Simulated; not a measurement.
**Is this Te5As stable against decomposition?**

The calculation used an electronic-structure code, DFT PBE, scalar-relativistic, plane waves, PAW. Settings: cutoff 420 eV, Γ-centred meshes spaced at most about 0.3 Å⁻¹, and about 0.25 Å⁻¹ or finer for metals (2π included), Gaussian smearing. No spin polarisation.

Energies over the elements count from the elements' standard structures at the same level, with no fitted energy shifts.

These are static total energies at zero pressure. Weakly bound directions are ill-defined at this level, which has no dispersion term (Te3As2 C2/m). Spin–orbit coupling, which can matter for Te, is left out. In Te5As F-43m an odd number of electrons in the primitive cell allows no gap without spin; a larger cell or a magnetic state could open one. The reference forms of As and Te are held partly by dispersion forces, which this level lacks.

The competitors are the elements and 3 reference phases of this chemical system (from databases or known types: Te3As2, TeAs, TeAs2), relaxed at the same level; other known phases may be missing.

The candidate was reached from: HfNi5 type (F-43m).

```
CELL_PARAMETERS angstrom
0.00000 4.43205 4.43205
4.43205 0.00000 4.43205
4.43205 4.43205 0.00000
ATOMIC_POSITIONS crystal
Te 0.87474 0.87474 0.87474
Te 0.37577 0.87474 0.87474
Te 0.25000 0.25000 0.25000
Te 0.87474 0.37577 0.87474
Te 0.87474 0.87474 0.37577
As 0.50000 0.50000 0.50000
```

The lowest competing mixture at this composition:

| phase | space group | source | share of atoms | ΔE_f (eV/atom) |
| --- | --- | --- | --- | --- |
| Te | - | element | 0.5833 | 0.000 |
| Te3As2 | C2/m (No. 12) | COD | 0.4167 | -0.016 |

Question: What are the hull's energy here, the candidate's formation energy and its margin?

Answer: The hull lies at -0.007 eV/atom, the weighted sum of the last column. The candidate has 0.717 eV/atom, which is 0.72 eV/atom above it. The candidate matches no cell in the subsets of the Crystallography Open Database and the Materials Project at hand. A phase this far over the hull is unlikely to be made.
